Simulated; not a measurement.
Ti₂CF₂:
```yaml
crystal:
  lattice:
    - [2.97610, 0.00000, 0.00000]
    - [-1.48805, 2.57738, 0.00000]
    - [0.00000, 0.00000, 36.00000]
  atoms:
    - { symbol: F, position: [0.00000, 0.00000, 0.42964] }
    - { symbol: Ti, position: [0.66667, 0.33333, 0.46655] }
    - { symbol: C, position: [0.00000, 0.00000, 0.50000] }
    - { symbol: Ti, position: [0.33333, 0.66667, 0.53345] }
    - { symbol: F, position: [0.00000, 0.00000, 0.57036] }
```
The layer is periodic in x and y and isolated along z.

Relaxed with PBE.

All from DFT-PBE with PAW potentials, unless another level is named. Give the dynamical stability at Γ.

no clearly imaginary mode.

Predict the highest zone-centre frequency.

20.13 THz.

Space group P-3m1 (M2XT2 MXene (hcp sites)-type). The layer was typed in or built on a layer type; whether it exists free-standing was not checked. The cell was relaxed with PBE under the symmetry of its start. No spin polarisation was allowed. Without spin polarisation and U, an open-shell compound can come out a false metal. As this level gives no gap, phonon frequencies hold no LO–TO term and depend on the k-mesh and smearing (Fermi–Dirac, 0.1 eV here).

Potentials: the later of the program's two PAW sets.
